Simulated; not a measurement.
Li in space group Pmma (No. 51; Li on 2c, Li on 4k) at seven volumes, plane-wave PAW r²SCAN, shape and atoms relaxed at each. One row is withheld.

```json
[
 {"V (Å³/atom)": "19.213", "P (GPa)": "?"},
 {"V (Å³/atom)": "19.846", "P (GPa)": "0.83"},
 {"V (Å³/atom)": "20.480", "P (GPa)": "0.40"},
 {"V (Å³/atom)": "21.113", "P (GPa)": "0.00"},
 {"V (Å³/atom)": "21.747", "P (GPa)": "-0.35"},
 {"V (Å³/atom)": "22.380", "P (GPa)": "-0.64"},
 {"V (Å³/atom)": "23.013", "P (GPa)": "-0.91"}
]
```

Question: Fit the shown pressures and predict the withheld one.

Answer: Third-order Birch–Murnaghan: P = (3/2)B₀(x^(7/2) − x^(5/2))[1 + (3/4)(B′ − 4)(x − 1)] with x = (V₀/V)^(2/3). Least squares on the six rows gives V₀ = 21.116 Å³/atom, B₀ = 12.17 GPa, B′ = 3.23. At V = 19.213, x = 1.0650 and P = 1.34 GPa. The run itself gave 1.34 GPa.

The workflow started from a Materials Project entry (that database holds measured and hypothetical structures alike); the Crystallography Open Database copy checked does not list it. It is not the phase usual at ambient conditions (space group No. 229). The cell was relaxed with r²SCAN under the symmetry of its start; whether a distortion lowers the energy is not shown.

Potentials: the later of the program's two PAW sets.
